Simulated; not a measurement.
**NaV2AgO4F4: do the settings matter for the field gradients?**

Cell: a measured structure from the Crystallography Open Database (COD), atoms as given.

Space group P2/c (No. 13); a = 10.3826, b = 5.8079, c = 4.9429 Å, β = 90.07°.

| site | Wyckoff | site symmetry | x | y | z |
| --- | --- | --- | --- | --- | --- |
| Na | 2f | 2 | 0.5000 | 0.3250 | 0.7500 |
| V | 4g | 1 | 0.2418 | 0.1628 | 0.2362 |
| Ag | 2e | 2 | 0.0000 | 0.6847 | 0.2500 |
| O9 | 4g | 1 | 0.1446 | 0.3510 | 0.3643 |
| O13 | 4g | 1 | 0.1640 | 0.0989 | 0.9355 |
| F17 | 4g | 1 | 0.3704 | 0.3550 | 0.1159 |
| F21 | 4g | 1 | 0.3569 | 0.1043 | 0.5415 |

One atom of each set is listed.

Reference run. Computed with an electronic-structure code: DFT, PBE, plane waves and PAW, scalar-relativistic, 420 eV cutoff, Γ-centred 2×4×4 k-points, Fermi–Dirac smearing 0.02 eV.

Q: The input is changed as follows: `hamiltonian.xc`: pbe → rpbe; `scf.occupations.method`: fermi_dirac → gaussian; `scf.occupations.width`: 0.02 → 0.01. What happens to V_zz (10²¹ V/m²) and η?

A: 

| site | V_zz reference | η reference | V_zz changed | η changed |
| --- | --- | --- | --- | --- |
| Na | -0.56 | 0.64 | -0.59 | 0.64 |
| V | 3.80 | 0.72 | 3.72 | 0.72 |
| Ag | -3.86 | 0.84 | -4.04 | 0.79 |
| O9 | 2.54 | 0.61 | 2.45 | 0.68 |
| O13 | -1.78 | 0.19 | -1.84 | 0.19 |
| F17 | 8.76 | 0.19 | 8.90 | 0.18 |
| F21 | 5.95 | 0.81 | 6.03 | 0.80 |

The largest change of V_zz is on Ag, from -3.86 to -4.04. In per cent, |V_zz| changes by +5 on Na, -2 on V, +5 on Ag, -3 to +3 on O, +1 to +2 on F (all sites that start above 0.5). Its pressure is 9 GPa, against 4 GPa in the reference run. SCF iterations: 10 and 11.

On the reference run: At this cell the principal stresses reach 6 GPa in size with PBE, which can matter for small gradients. The largest force is 0.7 eV/Å, so the atoms aren't at the calculated equilibrium and relaxing them would move these values. Without spin–orbit coupling (the program notes it for Ag) the gradients can shift by some per cent, and by up to a factor of two, as the program warns.

Time and hardware: of two timed runs behind this (inputs of 24 atoms), the shorter took 41 s of wall time and the longer 42 s, on 2 threads of Arm Neoverse V2. Launch command: `dft run input.yaml --threads 2 --pin off --max-ram 5120MiB --backend cpu --events-out ev --progress --plain --runs-dir out`. The hosts were shared, so the times are rough. The program was a development build.
